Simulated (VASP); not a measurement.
## Moving the strain (εxx = s) in CsTaS2

```xyz
4
Lattice="3.5424 0.0000 0.0000 -1.7712 3.0678 0.0000 0.0000 0.0000 8.2685" Properties=species:S:1:pos:R:3 pbc="T T T"
Cs    0.0000    0.0000    4.1342
Ta    0.0000    2.0452    0.0000
S     1.7712    1.0226    1.5030
S     1.7712    1.0226    6.7655
```

The cell comes from a database or a generator and needn't be the stable form of this composition.

Kept alike: task single point; functional PBE; k mesh 7 × 7 × 3; occupations fermi-dirac, width 0.05 eV; no spin polarisation. Program: VASP, PBE PAW files Cs_sv, S, Ta_pv, 520 eV. The mesh is that of the run's cell of 4 atoms. No spin-orbit coupling.

```tsv
s	free energy over the lowest row (meV/atom)
-0.04	20.27
-0.02	?
-0.01	1.40
0	0.00
0.01	0.77
0.02	3.55
0.04	14.57
```

The cell shown is the unstrained one; x, y and z are its Cartesian axes; atoms keep their fractions.

Task: Fit the rows shown and predict the run at -0.02.

Result: A least-squares cubic through the rows shown is free energy = -26206 s³ + 10889.6 s² - 29.33 s - 0.004 (largest miss 0.006); at s = -0.02 it gives 5.15 meV/atom. The run gave: free energy over the lowest row 5.12 meV/atom.

Cost: 7 timed runs behind this (PBE single point; inputs of 4 atoms) took 3 to 4.4 min of wall time each (median 4.4 min), on one MPI rank of AMD EPYC 7571. Launch command: `mpirun -np 1 vasp_std > vasp.out`. The hosts were shared with other jobs.
